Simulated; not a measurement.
K3IO (anti-perovskite, Pm-3m) is relaxed with PBE in a plane-wave PAW code. What lattice parameters of the conventional cell result?

a = 5.375 Å.

Is it a metal or does it have a gap at this level?

A gap of 1.04 eV, direct.

The workflow started from an entry of the Crystallography Open Database (COD). Its standing as an ambient phase is unchecked. The PBE relaxation kept the symmetry of its start; its stability against distortions is not shown here. Spin–orbit coupling is left out wherever it is not named.

Potentials: the later of the program's two PAW sets.
